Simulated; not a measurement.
A starting guess for Hf:

```
CELL_PARAMETERS angstrom
      3.20000     0.00000     0.00000
     -1.60000     2.77128     0.00000
      0.00000     0.00000     5.06240
ATOMIC_POSITIONS crystal
  Hf 0.33333 0.66667 0.75000
  Hf 0.66667 0.33333 0.25000
```

What pressure does the unnamed program at the r²SCAN+D4 level (PAW) find here?

-0.9 GPa.

Cell and atoms are relaxed under the start's symmetry. What changes?

The volume shrinks by 0.8 % and the energy changes by 0 meV/atom; space group P6_3/mmc. Structure at the end of this first relaxation, on a 12×12×7 k-mesh:
```
CELL_PARAMETERS angstrom
      3.19320     0.00000     0.00000
     -1.59660     2.76539     0.00000
      0.00000     0.00000     5.04535
ATOMIC_POSITIONS crystal
  Hf 0.33333 0.66667 0.75000
  Hf 0.66667 0.33333 0.25000
```

The r²SCAN+D4 relaxation kept the symmetry of its start. The run is not spin-polarised. The pairwise dispersion correction was not fitted to metals. Spin–orbit coupling is left out wherever it is not named.

Potentials: the later of the program's two PAW sets.
